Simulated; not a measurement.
BeS:
```xyz
8
Lattice="5.9205 0.0000 0.0000 0.0000 3.4854 0.0000 0.0000 0.0000 5.9694" Properties=species:S:1:pos:R:3 pbc="T T T"
Be     0.8598     0.8714     5.4034
Be     2.1005     2.6141     2.4187
Be     5.0607     2.6141     0.5660
Be     3.8201     0.8714     3.5508
S      4.6325     0.8714     5.4625
S      4.2483     2.6141     2.4778
S      1.2880     2.6141     0.5069
S      1.6722     0.8714     3.4916
```

Relaxed with r²SCAN+D4.

**Question.** Give charges and volumes of the independent atoms from Bader basins, DFT-r²SCAN+D4 with PAW potentials.

**Answer.** 

```
atom  Bader charge (e)  Bader volume (Å³)
----  ----------------  -----------------
Be1              +1.68                2.0
S5               -1.68               28.8
```

Space group Pnma. The start of the workflow was typed in or built on a structure type; neither database checked (COD, Materials Project) lists it. COD files the formula under space group No. 216, so this cell is another polymorph or a model. Whether it is the stable phase at ambient conditions was not checked. The cell was relaxed with r²SCAN+D4 under the symmetry of its start; whether a distortion lowers the energy is not shown. The volume moved by 24 % from the start of the relaxation.

Potentials: the later of the program's two PAW sets.
